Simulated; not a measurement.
MnCo (Pm-3m) at 2 levels of theory

One geometry, relaxed with PBE; plane waves with PAW potentials, scalar-relativistic. Collinear spin, ending at 4.0 μB a primitive cell. Gaps are the least over mesh and band path; pressure is positive in compression.

Space group Pm-3m (No. 221). a = 2.853 Å, b = 2.853 Å, c = 2.853 Å, α = 90.00°, β = 90.00°, γ = 90.00°
```tsv
atom	site	symmetry	x	y	z
Mn	1b	m-3m	0.5000	0.5000	0.5000
Co	1a	m-3m	0.0000	0.0000	0.0000
```

| level | cutoff (eV) | k mesh | gap (eV) | pressure (GPa) | largest moment (μB) |
| --- | --- | --- | --- | --- | --- |
| PBE | 420 | 20×20×20 | 0 | 0.0 | 2.77 |

What comes out on the same cell with LDA?

```json
{"level": "LDA", "cutoff (eV)": "420", "k mesh": "20×20×20", "gap (eV)": "0", "pressure (GPa)": "-17.0", "largest moment (μB)": "2.67"}
```

It was reached by relaxing an invented guess, and it needn't be the stable form of this composition.

Time and hardware: 3 of the runs behind this (inputs of 2 atoms) took 38 to 47 s of wall time each, on one thread of AMD EPYC 7R43 (Zen 3). The hosts were shared with other jobs. The program was a development build.
